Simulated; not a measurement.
Level of theory: DFT, PBEsol, scalar-relativistic, no spin polarisation; plane waves to 420 eV with PAW datasets, Γ-centred 8×8×10 mesh, 0.05 eV Gaussian smearing; PAW files: the program's generated set soft_2.

The calculation on XCd2, where X is one element, gave:

```json
{
 "Space group": "P6/mmm (No. 191)",
 "Conventional cell": "a = 5.009 Å, b = 5.009 Å, c = 3.357 Å, α = 90.00°, β = 90.00°, γ = 120.00°",
 "Volume": "24.32 Å³/atom",
 "Band gap": "zero (metallic)",
 "Density of states at the Fermi level": "0.91 states/(eV·atom)",
 "f electrons (orthogonalised atomic orbitals)": "X 0.54",
 "Formation energy from the elements (0 K, uncorrected)": "-0.19 eV/atom",
 "Bulk modulus (Birch–Murnaghan)": "75 GPa",
 "Pressure derivative B0′": "3.7"
}
```

Sites: X on 1a, Cd on 2d.

Question: Which element is X?
A. Th
B. Ra
C. Ac
D. Pa

Answer: A. X is Th, so the compound is ThCd2.

The start was a prototype's sites filled with these elements, not a measured cell.

For elements this heavy, spin–orbit coupling would shift levels and gaps; it isn't included here.

Wall times with 3 atoms in the input, where recorded: PBEsol fixed-volume relaxation (4 runs), 5.2 to 6.8 s each; PBEsol single point, 12 s. They ran on 4 threads (processor not recorded). Each time covers all that its run computed. The program was a development build.
